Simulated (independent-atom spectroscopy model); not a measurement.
Line intensities are computed for a thin foil, without absorption or detector efficiency. Only a fixed set of main lines is modelled (Kα, Kβ; from Sc Lℓ, Lη, Lα, Lβ1-4,6,15, Lγ1-3; from Gd Mα and Mβ, which are rough), and Siegbahn partners within 80 eV are merged at their weighted mean. Lines under 0.5 % are left out. Conditions: 200 keV beam, spectrum up to 20 keV.

Problem. Every element of the compound shows at least one peak. Which elements are present, and in what ratio?

```
energy (keV)  relative intensity
       0.615                 3.4
       0.628                0.91
       0.677               100.0
       0.704                32.1
       0.718                 9.2
       0.792                 1.8
       3.313                42.7
       3.590                 4.9
       6.400                43.7
       7.058                 5.9
```

In this model the signal per atom, relative to the largest, is 1.00 for the peak at 6.400, 0.572 for the peak at 0.677, 0.977 for the peak at 3.313.

Solution. KFeF₄. Assignments: 0.615 Fe Lℓ, 0.628 Fe Lη, 0.677 F Kα1,2, 0.704 Fe Lα1,2, 0.718 Fe Lβ1, 0.792 Fe Lβ3,4, 3.313 K Kα1,2, 3.590 K Kβ1,3, 6.400 Fe Kα1,2, 7.058 Fe Kβ1,3. Intensity over signal per atom gives Fe 43.7/1.00 ≈ 44, F 100.0/0.572 ≈ 170, K 42.7/0.977 ≈ 44, in the ratio 1 : 4 : 1.
